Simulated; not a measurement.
RaF2, DFT, PBE, all-electron LAPW, Dirac equation with spin-orbit coupling, run on 1 thread of AMD EPYC 9R45 96-Core Processor (Zen 5) on a shared host.

The cell is COD entry 1010655, as deposited and not checked against the literature; nothing was relaxed. It is an old determination, and later ones may differ.

Command: `dft run input.yaml --threads 1 --pin off --max-ram 4096MiB --backend cpu --events-out ev --progress --plain --runs-dir out`

```yaml
crystal:
  lattice:
    - [0.0, 3.184, 3.184]
    - [3.184, 0.0, 3.184]
    - [3.184, 3.184, 0.0]
  atoms:
    - { symbol: Ra, position: [0.0, 0.0, 0.0] }
    - { symbol: F, position: [0.25, 0.25, 0.25] }
    - { symbol: F, position: [0.75, 0.75, 0.75] }
kpoints:
  mp_grid: { grid: [8, 8, 8] }
  band_path:
    path:
      - [0.0, 0.0, 0.0]
      - [0.5, 0.0, 0.5]
      - [0.625, 0.25, 0.625]
      - [0.375, 0.375, 0.75]
      - [0.0, 0.0, 0.0]
      - [0.5, 0.5, 0.5]
      - [0.5, 0.25, 0.75]
      - [0.5, 0.0, 0.5]
    npoints: 5
scf:
  occupations: { method: fermi_dirac, width: 0.03 }
hamiltonian:
  xc: pbe
  pseudopotentials: { kind: all_electron, lapw: { basis_error: 0.0005 } }
output:
  forces: true
  stress: true
  eigenvalues: true
magnetization:
  noncollinear: true
  spin_orbit: true
```

Task: How large is the problem that the program sets up?

Result: 29 irreducible k-points, 531 plane waves at Γ, 68 bands.

Task: About how long does it take, and how much memory does it use?

Result: 49 s of wall time for 8 SCF iterations, with a peak of 0.69 GiB. Times on shared machines scatter by tens of per cent.
